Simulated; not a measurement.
## Optical constants of Ti$_{2}$O$_{3}$

All numbers below come from DFT LDA, scalar-relativistic, plane waves, PAW. Cutoff 420 eV, 12×12×12 k-points (Γ-centred), Fermi-Dirac smearing of 0.15 eV. No spin polarisation.

The cell, relaxed at this level:
```xyz
10
Lattice="2.4925 1.4390 4.6076 -2.4925 1.4390 4.6076 0.0000 -2.8781 4.6076" Properties=species:S:1:pos:R:3 pbc="T T T"
Ti    0.0000    0.0000   11.6939
Ti    0.0000    0.0000    9.0404
Ti    0.0000    0.0000    2.1290
Ti    0.0000    0.0000    4.7824
O    -0.9401   -1.4390    5.7595
O     1.7163   -0.0946    5.7595
O    -0.7762    1.5336    5.7595
O     0.9401    1.4390    8.0633
O    -1.7163    0.0946    8.0633
O     0.7762   -1.5336    8.0633
```

In a metal these results depend on the k mesh and the smearing. Spin polarisation was left out, and a magnetic state may lie lower. A semilocal functional can close a gap that the real compound has.

Independent-particle response (no local fields, no excitons) on a 12×12×12 mesh, broadened by 0.1 eV; the Drude term is undamped and its weight carries the smearing above, which sets much of it in a semimetal. The run couldn't bound its error over part or most of this range, so small peaks and near ties are unsure. Light polarised along x. ε₁ lacks the small share of bands above those solved.

(1) Tabulate ε₁ and ε₂ against photon energy.

(2) Where is the highest local maximum of ε₂ between 0.3 and 12 eV?

Results:

(1)
```csv
E (eV),ε₁,ε₂
0.2,-82.33,35.45
0.7,10.22,31.57
1.2,-7.08,21.92
1.7,-4.76,13.74
2.2,-7.39,5.50
2.7,-1.12,0.82
3.2,2.28,0.51
3.7,3.71,1.36
4.2,5.36,1.26
4.7,7.71,4.20
5.2,3.91,5.51
5.7,4.20,5.56
6.2,3.22,5.22
6.7,3.06,3.92
7.2,4.74,3.96
7.7,5.74,6.18
8.2,1.92,10.27
8.7,-0.96,8.40
9.2,-2.22,5.73
9.7,-2.92,4.24
10.2,-1.68,2.78
10.7,-1.98,2.68
11.2,-1.50,1.62
11.7,-0.70,1.28
```

(2) At 0.8 eV, where ε₂ = 33.8.

Cost: 1 run of about 12 core-minutes, on Intel Xeon Platinum 8375C (Ice Lake) (shared hosts).